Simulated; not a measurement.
**Is this ZnSe3 stable against decomposition?**

Method: DFT PBE, scalar-relativistic, plane waves, PAW. All cells share a 420 eV cutoff and Γ-centred k meshes spaced about 0.3 Å⁻¹ or finer (0.25 for metals, 2π included). No spin polarisation.

The zero of energy is the elements' standard structures at the same level; no fitted shifts are applied.

Temperature and zero-point effects are left out. Weakly bound directions are ill-defined at this level, which has no dispersion term (ZnSe3 P-42_1m). The reference form of Se is held partly by dispersion forces, which this level lacks.

The competitors are the elements and 2 reference phases of this chemical system (from databases or known types: ZnSe, ZnSe2), relaxed at the same level; other known phases may be missing.

The candidate was reached from: a cell proposed by chemical analogy.

```yaml
crystal:
  lattice:
    - [5.67911, 0.00000, 0.00000]
    - [0.00000, 5.67911, 0.00000]
    - [0.00000, 0.00000, 7.87846]
  atoms:
    - { symbol: Zn, position: [0.50000, 0.50000, 0.00000] }
    - { symbol: Zn, position: [0.00000, 0.00000, 0.00000] }
    - { symbol: Se, position: [0.50000, 0.00000, 0.65162] }
    - { symbol: Se, position: [0.25165, 0.24835, 0.81713] }
    - { symbol: Se, position: [0.74835, 0.75165, 0.81713] }
    - { symbol: Se, position: [0.00000, 0.50000, 0.34838] }
    - { symbol: Se, position: [0.24835, 0.74835, 0.18287] }
    - { symbol: Se, position: [0.75165, 0.25165, 0.18287] }
```

Question: Where does it stand against these competitors?

Answer: Not stable. Its formation energy is -0.265 eV/atom. The lowest competing mixture at this composition is this:

| phase | space group | source | share of atoms | ΔE_f (eV/atom) |
| --- | --- | --- | --- | --- |
| Se | - | element | 0.5000 | 0.000 |
| ZnSe | F-43m (No. 216) | Materials Project | 0.5000 | -0.713 |

The mixture lies at -0.356 eV/atom, and the candidate lies 91 meV/atom above it (92 meV/atom from unrounded values). The candidate matches no cell in the subsets of the Crystallography Open Database and the Materials Project at hand. It is metastable at best. Phonons aren't part of this comparison. It holds Se–Se units of three or more atoms (shortest 2.38 Å).
